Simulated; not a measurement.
**An Al vacancy in zincblende AlAs, 63 atoms, charge −3**

Computed with an electronic-structure code, DFT, PBEsol, PAW, plane waves.

Input file:

```yaml
crystal:
  lattice:
    - [11.348197, 0.000000, 0.000000]
    - [0.000000, 11.348197, 0.000000]
    - [0.000000, 0.000000, 11.348197]
  atoms:
    - { symbol: Al, position: [0.003901, 0.001257, 0.999831] }
    - { symbol: Al, position: [0.001011, 0.002615, 0.502215] }
    - { symbol: Al, position: [0.000668, 0.500599, 0.999717] }
    - { symbol: Al, position: [0.000175, 0.498691, 0.499004] }
    - { symbol: Al, position: [0.497753, 0.997219, 0.000668] }
    - { symbol: Al, position: [0.500161, 0.000883, 0.501384] }
    - { symbol: Al, position: [0.500888, 0.498777, 0.997584] }
    - { symbol: Al, position: [0.249787, 0.253645, 0.000176] }
    - { symbol: Al, position: [0.252076, 0.250340, 0.499781] }
    - { symbol: Al, position: [0.250905, 0.749985, 0.000807] }
    - { symbol: Al, position: [0.250474, 0.747844, 0.503086] }
    - { symbol: Al, position: [0.754752, 0.247678, 0.000798] }
    - { symbol: Al, position: [0.750901, 0.250652, 0.499675] }
    - { symbol: Al, position: [0.749485, 0.748264, 0.000429] }
    - { symbol: Al, position: [0.750778, 0.752062, 0.499190] }
    - { symbol: Al, position: [0.252184, 0.998988, 0.254628] }
    - { symbol: Al, position: [0.250808, 0.002890, 0.752063] }
    - { symbol: Al, position: [0.248708, 0.501299, 0.249530] }
    - { symbol: Al, position: [0.248869, 0.500639, 0.749014] }
    - { symbol: Al, position: [0.747141, 0.999565, 0.249131] }
    - { symbol: Al, position: [0.748039, 0.000110, 0.749507] }
    - { symbol: Al, position: [0.751499, 0.500174, 0.249300] }
    - { symbol: Al, position: [0.751318, 0.502864, 0.751326] }
    - { symbol: Al, position: [0.000818, 0.246884, 0.253278] }
    - { symbol: Al, position: [0.998744, 0.250377, 0.749593] }
    - { symbol: Al, position: [0.001266, 0.750751, 0.248982] }
    - { symbol: Al, position: [0.997791, 0.750719, 0.750966] }
    - { symbol: Al, position: [0.500890, 0.248094, 0.248610] }
    - { symbol: Al, position: [0.501460, 0.248106, 0.747885] }
    - { symbol: Al, position: [0.499318, 0.750146, 0.248385] }
    - { symbol: Al, position: [0.501268, 0.749899, 0.750153] }
    - { symbol: As, position: [0.124071, 0.125682, 0.126347] }
    - { symbol: As, position: [0.122381, 0.123183, 0.626796] }
    - { symbol: As, position: [0.125241, 0.623737, 0.126490] }
    - { symbol: As, position: [0.121277, 0.623343, 0.625964] }
    - { symbol: As, position: [0.626903, 0.124017, 0.126247] }
    - { symbol: As, position: [0.623606, 0.125042, 0.626110] }
    - { symbol: As, position: [0.625639, 0.624970, 0.122497] }
    - { symbol: As, position: [0.625772, 0.623482, 0.623482], spin: 0.5 }
    - { symbol: As, position: [0.376376, 0.372284, 0.125920] }
    - { symbol: As, position: [0.378214, 0.371544, 0.627416], spin: 0.5 }
    - { symbol: As, position: [0.375178, 0.874653, 0.123636] }
    - { symbol: As, position: [0.375400, 0.875200, 0.626909] }
    - { symbol: As, position: [0.876309, 0.372416, 0.122401] }
    - { symbol: As, position: [0.877014, 0.370855, 0.625532] }
    - { symbol: As, position: [0.876120, 0.875990, 0.124325] }
    - { symbol: As, position: [0.875339, 0.872494, 0.623953] }
    - { symbol: As, position: [0.377865, 0.125435, 0.377769] }
    - { symbol: As, position: [0.371058, 0.123560, 0.876045] }
    - { symbol: As, position: [0.375982, 0.622025, 0.371621], spin: 0.5 }
    - { symbol: As, position: [0.377758, 0.625575, 0.873554] }
    - { symbol: As, position: [0.879016, 0.122840, 0.374381] }
    - { symbol: As, position: [0.876800, 0.127338, 0.874556] }
    - { symbol: As, position: [0.877464, 0.627191, 0.374686] }
    - { symbol: As, position: [0.875072, 0.623882, 0.875379] }
    - { symbol: As, position: [0.124319, 0.372705, 0.376213] }
    - { symbol: As, position: [0.124998, 0.374413, 0.873736] }
    - { symbol: As, position: [0.126965, 0.871323, 0.377061] }
    - { symbol: As, position: [0.127828, 0.874362, 0.874789] }
    - { symbol: As, position: [0.624436, 0.375646, 0.374630], spin: 0.5 }
    - { symbol: As, position: [0.623985, 0.371081, 0.875196] }
    - { symbol: As, position: [0.622809, 0.874618, 0.375493] }
    - { symbol: As, position: [0.624739, 0.874203, 0.875443] }
  symmetry: { detect: false }
kpoints:
  mp_grid: { grid: [1, 1, 1], shift: [0.25, 0.25, 0.25] }
hamiltonian:
  xc: pbesol
total_charge: -3
magnetization:
  spin_polarized: true
scf:
  occupations: { method: fermi_dirac, width: 0.01 }
relax:
  f_tol: 0.03
  max_steps: 80
  escape_saddle: false
  adjacent_minimum: "off"
output:
  forces: true
  eigenvalues: true
  populations: true
  charged_corrections: { epsilon: 10.1 }
```

Launch command:

```sh
dft run in.yaml --threads 4 --pin off --max-ram 42750MiB --runs-dir r --events-out ev --progress --plain --backend cuda --devices 0, --max-vram 37GiB
```

The program printed, less machine lines and repeats, with […] for rows cut from tables:

```
Pseudopotentials: kind: paw
Functional definition: PBEsol
  exchange = pbesol_x
  correlation = pbesol_c
Crystal: 63 atoms, lattice volume = 1461.439 Å³
Basis set: ecut = 420 eV, 28425 PW (Γ), exchange–correlation on 160×160×160 points (8 copies of the dense FFT grid, shifted against one another)
Bands: 352, of which v1, the nominal top of the filled ones, is band 288 counted from 1 (287 counted from 0)
Symmetry: 1 space group operations
k-points: 1
Non-local potential: Al, projectors of the file, l = 0: 2, l = 1: 2, l = 2: 1
Non-local potential: As, projectors of the file, l = 0: 2, l = 1: 2, l = 2: 3, l = 3: 1
[…]
Initial density: superposition of atomic densities (chi_scale 0.1, normalization cell)
Starting moments: Σ|m| = 2 μB on 4 of 63 sites
Initial wavefunctions: pseudopotential atomic-orbital guess
Functional: x = pbesol(κ = 0.804, μ = 0.12345679012345678), c = pbesol(β = 0.046)
SCF iter   1: F=—  HF=-170287.033012 eV  |F-HF|=—  |Δ(HF+E_count)|=         —  Δρ=2.16e-2 (↑2.16e-2 ↓2.04e-2)  dr2=2.30e1  dr2_m=1.24e0  M=0.000 μB ∫|m|=0.213 μB  β_m=0.30  ethr=3.10e-3  ⟨swp⟩=6.0  Hψ=2696  notcnv=0  defer=13
[…]
spin=Collinear: Resta preconditioning applied to the charge; magnetization (m = ρ↑ − ρ↓) channel mixes plain (no charge-response kernel on spin).
SCF iter   2: F=—  HF=-170284.366687 eV  |F-HF|=—  |Δ(HF+E_count)|=    2.67e0  Δρ=1.59e-2 (↑1.59e-2 ↓1.51e-2)  dr2=1.21e1  dr2_m=6.12e-1  M=0.000 μB ∫|m|=0.164 μB  β_m=0.30  ethr=3.10e-3  ⟨swp⟩=1.0  Hψ=810  notcnv=0  defer=29
[…]
Mixer restart at iter 7: flushing history
spin-set hold released at iteration 7 (site moments contracting): the magnetisation degrees of freedom join the quasi-Newton model from the next iteration; the mixer history was flushed
[…]
WARN: the starting moments were not kept: the SCF closed with an absolute magnetisation of 7.1e-4 μB, where they sum to 2 μB in size (4 sites). That is at most 0.1 of that sum. Measured as dr2_m measures the in/out step, that magnetisation stands 5.4e-9 eV from none, at or under the dr2_threshold of 2.3e-5 eV: it is no larger than a step whose dr2_m would equal this threshold. The system may hold
SCF 1 converged in 11 iterations: F = -170281.313283 eV  dr2 = 1.33e-6
[…]
relax step   1: F+E_penalty+E_count = -170281.31328264 eV  Δ(F+E_penalty+E_count) = +0.000e0 eV  max|allowed force component| = 9.642e-1 eV/Å  Δτ_max = 0.0000 Å  (11 SCF iters, dr2 threshold 2.25e-5 eV, accepted)
Initial density: handed on by an earlier stage of this run
Starting moments: Σ|m| = 2 μB on 4 of 63 sites; this step starts from the density that it was given
Initial wavefunctions: those handed on with the density
[…]
spin=Collinear: Resta preconditioning applied to the charge; magnetization (m = ρ↑ − ρ↓) channel mixes plain (no charge-response kernel on spin).
[…]
the starting moments were not kept: the SCF closed with an absolute magnetisation of 1.2e-4 μB, where they sum to 2 μB in size (4 sites). That is at most 0.1 of that sum. Measured as dr2_m measures the in/out step, that magnetisation stands 3.3e-10 eV from none, at or under the dr2_threshold of 5.8e-5 eV: it is no larger than a step whose dr2_m would equal this threshold.
SCF 2 converged in 7 iterations: F = -170282.462563 eV  dr2 = 1.29e-6
relax step   2: F+E_penalty+E_count = -170282.46256350 eV  Δ(F+E_penalty+E_count) = -1.149e0 eV  max|allowed force component| = 2.222e-1 eV/Å  Δτ_max = 0.1927 Å  (7 SCF iters, dr2 threshold 5.81e-5 eV, accepted)
[…]
preconditioner: auto → Resta (q_TF=auto, 2.336 Å⁻¹)  ε∞=4.5  [insulator: Δε(μ)=1.391 eV  Ē_g=8.258 eV  σ=0.010 eV  W_gap=1.00  n_scr=304 (ndim 8)  ℏωp=15.5 eV  f_vac=0.001  D(μ)=0.00/eV (n_scr^D=0)  ε∞_Penn≈4.5]
spin=Collinear: Resta preconditioning applied to the charge; magnetization (m = ρ↑ − ρ↓) channel mixes plain (no charge-response kernel on spin).
[…]
the starting moments were not kept: the SCF closed with an absolute magnetisation of 3.5e-5 μB, where they sum to 2 μB in size (4 sites). That is at most 0.1 of that sum. Measured as dr2_m measures the in/out step, that magnetisation stands 3.8e-11 eV from none, at or under the dr2_threshold of 3.1e-6 eV: it is no larger than a step whose dr2_m would equal this threshold.
SCF 3 converged in 7 iterations: F = -170282.568905 eV  dr2 = 1.63e-7
relax step   3: F+E_penalty+E_count = -170282.56890498 eV  Δ(F+E_penalty+E_count) = -1.063e-1 eV  max|allowed force component| = 5.563e-2 eV/Å  Δτ_max = 0.1201 Å  (7 SCF iters, dr2 threshold 3.09e-6 eV, accepted)
[…]
preconditioner: auto → Resta (q_TF=auto, 2.336 Å⁻¹)  ε∞=4.6  [insulator: Δε(μ)=1.458 eV  Ē_g=8.248 eV  σ=0.010 eV  W_gap=1.00  n_scr=304 (ndim 8)  ℏωp=15.5 eV  f_vac=0.001  D(μ)=0.00/eV (n_scr^D=0)  ε∞_Penn≈4.6]
spin=Collinear: Resta preconditioning applied to the charge; magnetization (m = ρ↑ − ρ↓) channel mixes plain (no charge-response kernel on spin).
[…]
SCF iter   5: F=—  HF=-170282.572801 eV  |F-HF|=—  |Δ(HF+E_count)|=   2.56e-7  Δρ=1.76e-6 (↑1.76e-6 ↓1.57e-6)  dr2=2.09e-7  dr2_m=4.29e-9  M=0.000 μB ∫|m|=0.000 μB  β_m=0.80  ethr=4.79e-10  ⟨swp⟩=2.0  Hψ=1118  notcnv=0  defer=120
SCF iter   6: F=-170282.572801 eV  HF=-170282.572801 eV  |F-HF|=4.74e-9  |Δ(HF+E_count)|=   5.13e-8  Δρ=5.00e-7 (↑4.83e-7 ↓5.00e-7)  dr2=2.00e-8  dr2_m=1.79e-10  M=0.000 μB ∫|m|=0.000 μB  ethr=1.74e-11  ⟨swp⟩=9.0  Hψ=2740  notcnv=0
the starting moments were not kept: the SCF closed with an absolute magnetisation of 1.0e-5 μB, where they sum to 2 μB in size (4 sites). That is at most 0.1 of that sum. Measured as dr2_m measures the in/out step, that magnetisation stands 4.2e-12 eV from none, at or under the dr2_threshold of 1.0e-7 eV: it is no larger than a step whose dr2_m would equal this threshold.
SCF 4 converged in 6 iterations: F = -170282.572801 eV  dr2 = 2.00e-8
relax step   4: F+E_penalty+E_count = -170282.57280139 eV  Δ(F+E_penalty+E_count) = -3.896e-3 eV  max|allowed force component| = 1.460e-2 eV/Å  Δτ_max = 0.0190 Å  (6 SCF iters, accepted)
SCF converged after 6 iterations
Magnetization: 0.0000 μB (288.0000 up, 288.0000 down)
Absolute magnetization: 0.0000 μB (∫|ρ↑−ρ↓|, with the PAW one-centre terms)
Spin contamination: 0.0000 ħ² per cell (⟨S²⟩ above its minimum at these occupations)
Per-site moments (μB) at R_I (Å): [(-2.0607030736261683e-9, 1.015716043676623), (-3.9863007994776825e-8, 1.013477365864048), (-4.6386762748216655e-8, 1.01326824383836), (-3.7152841865434338e-9, 1.016746231189033), (-3.650451527214298e-8, 1.013339657038854), (3.17790440019009e-10, 1.0169311291026932), (-4.609094489350872e-9, 1.0165759235813832), (4.175275784117428e-9, 1.0163972174222606), (-2.39273
Free energy (F): -170282.572801 eV
Harris-Foulkes:  -170282.572801 eV  (|F-HF|=4.74e-9)
Internal energy: -170282.572801 eV  (E = F + TS)
E sigma→0 (E₀):  -170282.572801 eV
Fermi energy:    7.104162 eV
--- Per-component energies (eV) ---
  E_band       = -8680.939209
  E_kinetic    = 4046.120322
  E_local      = -67978.753601  (includes V_loc(G=0)·N_el)
  E_nonlocal   = -21055.643066
  E_hartree    = 36253.166451
  E_xc         = -3756.511712
  E_vxc        = -3463.682686  (∫ρ·V_xc dr)
  E_paw        = -71484.335224  (= ΣΔE_a)
  E_vpaw       = 7264.683708  (= ΣTr[D̂ρ^β])
  E_aug_tail   = 0.000169  (compensation charges beyond the density's cutoff)
  E_ewald      = -46338.135169
  E_core_change = 31.519028  (= ΣΔE_core)
  E_smearing   = -0.000000  (= −TS)
  E_closure    = -0.000000  (closes the sum)
  E_deformation_potential = -38.035914  (in the stress; not in F)
  Σ components = -170282.572801   (vs F -170282.572801, Δ=0.00e0)
--- Forces (eV/Å), atoms counted from 1 ---
  atom   1  Al    -0.00173825     0.00090315     0.00149838
  atom   2  Al    -0.00930911     0.00088890    -0.00088601
  atom   3  Al    -0.00486531     0.00843076     0.00037787
  atom   4  Al    -0.00323347     0.00301044     0.00239391
  atom   5  Al     0.00497474    -0.00302618     0.00124171
  atom   6  Al     0.00376753     0.00205713    -0.00140813
  atom   7  Al     0.00238207     0.00715100     0.00149488
  atom   8  Al     0.00841136     0.00375791     0.00292057
  atom   9  Al    -0.00363741    -0.00651037    -0.00660057
  atom  10  Al     0.00083974     0.00211065     0.00019068
  atom  11  Al    -0.01460475     0.01087318     0.00260298
  atom  12  Al    -0.00402678    -0.00027109    -0.00165313
  atom  13  Al     0.00244132    -0.01362831     0.00827792
  atom  14  Al    -0.00509590    -0.00526097    -0.00330769
  atom  15  Al     0.00400725     0.00892436    -0.00654151
  atom  16  Al     0.00813113     0.00610233     0.00290574
  atom  17  Al     0.00219145     0.00019529    -0.00524977
  atom  18  Al    -0.00028868    -0.00541307    -0.00218511
[…]
  atom  46  As    -0.00097981    -0.00219507    -0.00048276
  atom  47  As     0.00073465    -0.00404649    -0.00177917
  atom  48  As    -0.00073246    -0.00121820     0.00287613
  atom  49  As    -0.00530699     0.00150885    -0.00474132
  atom  50  As     0.00292407    -0.00155859    -0.00308639
  atom  51  As     0.00416816     0.00228796    -0.00122172
  atom  52  As     0.00365476     0.00080883     0.00032151
  atom  53  As    -0.00213772     0.00566273     0.00077935
  atom  54  As     0.00328608     0.00413855     0.00239386
  atom  55  As    -0.00167236     0.00071466    -0.00235931
  atom  56  As    -0.00284874    -0.00217762    -0.00047175
  atom  57  As     0.00343228    -0.00045294    -0.00817834
  atom  58  As     0.00413137    -0.00875524     0.00285651
  atom  59  As     0.00429192     0.00176933     0.00027759
  atom  60  As     0.00014062     0.00401532    -0.00020130
  atom  61  As    -0.00062212     0.00007820     0.00191826
  atom  62  As     0.00049921     0.00202860     0.00338598
  atom  63  As    -0.00042514    -0.00357960    -0.00110777
  max |Σ_I F_I| component: 1.16e-5 eV/Å
--- Charged-cell corrections in eV (Makov–Payne, q = -3.000 e, ε = 10.100) ---
  F (periodic)     = -170282.572801  (uncorrected; the corrections below are reported, never added to it)
  E_corr1          = +1.604061  (monopole, q²α_M/2εL)
  F Makov-Payne    = -170280.968740  (F + E_corr1; no measured alignment; for a localised charge, not one spread in a band: unchecked)
--- Band table (eV) ---
  k-point 0 ↑: bands = ["-28.5250", "-28.5224", "-28.5220", "-28.5217", "-28.5155", "-28.5152", "-28.5151", "-28.5147", "-28.5146", "-28.5121", "-28.5117", "-28.5115", "-28.5024", "-28.5020", "-28.5015", "-28.5011", "-28.5007", "-28.5005", "-28.4996", "-28.4996", "-28.4457", "-28.4454", "-28.4452", "-28.4448", "-28.4448", "-28.4447", "-28.4392", "-28.4389", "-28.4388", "-28.4384", "-28.4384", "-28 …
  k-point 0 ↓: bands = ["-28.5250", "-28.5224", "-28.5220", "-28.5217", "-28.5155", "-28.5152", "-28.5151", "-28.5147", "-28.5146", "-28.5121", "-28.5117", "-28.5115", "-28.5024", "-28.5020", "-28.5015", "-28.5011", "-28.5007", "-28.5005", "-28.4996", "-28.4996", "-28.4457", "-28.4454", "-28.4452", "-28.4448", "-28.4448", "-28.4447", "-28.4392", "-28.4389", "-28.4388", "-28.4384", "-28.4384", "-28 …
--- Relaxed structure (4 steps of the walk, 4 accepted, 0 SCFs on fresh bases) ---
  F+E_penalty+E_count = -170282.57280139 eV   max|allowed force component| = 1.460e-2 eV/Å
  atoms:
    - { symbol: Al, position: [0.0007758063924377397, -0.00039144417310144313, 1.0002915117610753] }
    - { symbol: Al, position: [0.00021105300757816336, -0.000861638972153678, 0.5010730945097406] }
    - { symbol: Al, position: [0.0001228521411715703, 0.5001354710966346, 0.9998441068322034] }
    - { symbol: Al, position: [0.00043523644589242794, 0.4994239333271511, 0.5000700583180527] }
    - { symbol: Al, position: [0.5010990890544322, 0.99906163264609, -0.00014945559721733271] }
    - { symbol: Al, position: [0.500437752131648, -0.0006967787073254915, 0.5001074021800848] }
    - { symbol: Al, position: [0.5004608804093363, 0.4993191250657718, 0.9999149543281232] }
    - { symbol: Al, position: [0.2524839317487695, 0.25155075346841993, 0.0018999656967653494] }
    - { symbol: Al, position: [0.2581216991969085, 0.2571435482360877, 0.5093455077283446] }
    - { symbol: Al, position: [0.25150656939731353, 0.748567668192812, -0.0003152270275144808] }
    - { symbol: Al, position: [0.25589255754503115, 0.7439836351964624, 0.49275809533240156] }
    - { symbol: Al, position: [0.7498058953211836, 0.2504674630481426, -0.00030028420667692704] }
    - { symbol: Al, position: [0.7451228562865173, 0.2549699635686721, 0.49264984382926436] }
    - { symbol: Al, position: [0.7489371556562492, 0.7479298980103033, -0.0003607258627798449] }
    - { symbol: Al, position: [0.7419702919235847, 0.7408167283148318, 0.5068551059336303] }
    - { symbol: Al, position: [0.2524465346357052, 1.0011611749766232, 0.2523200866859566] }
    - { symbol: Al, position: [0.25141894591122627, -0.0009361835422357869, 0.7493766861409645] }
    - { symbol: Al, position: [0.2578342215322526, 0.5088550476283057, 0.25764158352592986] }
    - { symbol: Al, position: [0.2558026744360168, 0.492072333928062, 0.7448495141297291] }
    - { symbol: Al, position: [0.7494208819996477, 0.9989161315606654, 0.2511709284214736] }
    - { symbol: Al, position: [0.7488420016891469, -0.0011385996940320143, 0.7487366889975742] }
    - { symbol: Al, position: [0.7449482712209782, 0.49201064476805195, 0.25561321688979216] }
    - { symbol: Al, position: [0.7417607627604411, 0.506221629969948, 0.7416430739707079] }
    - { symbol: Al, position: [0.0019627708689164158, 0.2512389511144945, 0.25216510532585307] }
    - { symbol: Al, position: [1.0000130064695236, 0.25046881283410577, 0.7491495401014805] }
    - { symbol: Al, position: [-3.440542198835493e-5, 0.7487774681241026, 0.2511253932086405] }
    - { symbol: Al, position: [0.999657834207131, 0.7479085535955954, 0.7485772339017727] }
    - { symbol: Al, position: [0.5099464176800097, 0.25698941253623303, 0.2575023311849617] }
    - { symbol: Al, position: [0.49307653953357167, 0.2547157329062803, 0.7447026036853768] }
    - { symbol: Al, position: [0.49289827947003706, 0.7438567144035733, 0.25554340992302393] }
    - { symbol: Al, position: [0.5072292714164418, 0.741013412710081, 0.7415162086418917] }
    - { symbol: As, position: [0.12625178064483075, 0.1251307089337481, 0.12587065629881006] }
    - { symbol: As, position: [0.12628224707496927, 0.12525933982645482, 0.6245295366601632] }
    - { symbol: As, position: [0.12603636167350765, 0.6240505654842318, 0.12574033348286856] }
    - { symbol: As, position: [0.1276777989819493, 0.6241772984681675, 0.6248876035164054] }
    - { symbol: As, position: [0.6249735803357643, 0.12509198199494811, 0.12564091155191456] }
    - { symbol: As, position: [0.6252305866953787, 0.1266851160903629, 0.6247641767217426] }
    - { symbol: As, position: [0.6250983578765443, 0.6240887169280025, 0.1273662062719225] }
    - { symbol: As, position: [0.6078022138989497, 0.6068662889308669, 0.6075211097595635] }
    - { symbol: As, position: [0.37688346151595836, 0.3760170061533882, 0.12908796073477083] }
    - { symbol: As, position: [0.3894533658127764, 0.388576907891973, 0.6151445051981916] }
    - { symbol: As, position: [0.3758889504227539, 0.874945120219005, 0.12559648538574406] }
    - { symbol: As, position: [0.3755249569430512, 0.8723828900866645, 0.6247769822775734] }
    - { symbol: As, position: [0.8759585023189748, 0.3750200386402925, 0.12560731823656154] }
    - { symbol: As, position: [0.8732507449469109, 0.3747353821057689, 0.6247860338664131] }
    - { symbol: As, position: [0.8749326394333246, 0.874081868109859, 0.12482294540143192] }
    - { symbol: As, position: [0.8733671758183644, 0.8725471907568859, 0.6233178383169835] }
    - { symbol: As, position: [0.37702533041925684, 0.12846130917878842, 0.3764911336414744] }
    - { symbol: As, position: [0.3760064135519524, 0.12477902358245879, 0.8757230924734181] }
    - { symbol: As, position: [0.3894633891511287, 0.6141172294922683, 0.3893227734010834] }
    - { symbol: As, position: [0.37563801160374083, 0.624125391485704, 0.8729773662626861] }
    - { symbol: As, position: [0.8758138777373647, 0.12460764886013934, 0.37573823105708964] }
    - { symbol: As, position: [0.8750878051208548, 0.12407583019888911, 0.8745864617980675] }
    - { symbol: As, position: [0.8733443196354301, 0.6240684639150297, 0.3751982936614186] }
    - { symbol: As, position: [0.8734188962349808, 0.6225242204588298, 0.8732415227261568] }
    - { symbol: As, position: [0.12933056171881321, 0.3758050255616176, 0.3764552521486721] }
    - { symbol: As, position: [0.12569823385809473, 0.3749378121662735, 0.875705356739265] }
    - { symbol: As, position: [0.1257402716529832, 0.8749968511246131, 0.3757546913251677] }
    - { symbol: As, position: [0.12509262389345763, 0.8738280033368591, 0.8745724216336406] }
    - { symbol: As, position: [0.6151690677907129, 0.3885177082767833, 0.3892669794552433] }
    - { symbol: As, position: [0.62516183952203, 0.37444866980998737, 0.8729652825198281] }
    - { symbol: As, position: [0.6250093187999655, 0.8721261164530548, 0.3752376745398691] }
    - { symbol: As, position: [0.6235496798481147, 0.872478079339433, 0.8732583044452346] }
--- Löwdin populations: 63 sites ---
  site symbol       q [e]    m [muB]
     0     Al      2.6457     0.0000
     1     Al      2.6513    -0.0000
[…]
    61     As     15.3704    -0.0000
    62     As     15.3754     0.0000
  spilling = 0.002947 (of n_electrons = 576.000000)
```

Total energies depend on the potentials used, so only differences within one code and one set of settings carry meaning.

One k point and one spin start were run, so the state needn't be the lowest, and an added charge can sit in a band of the host.

Time: 10 s of wall time on one NVIDIA H100 with 4 processor threads, on a host shared with other runs; peak host memory 1.6 GiB.
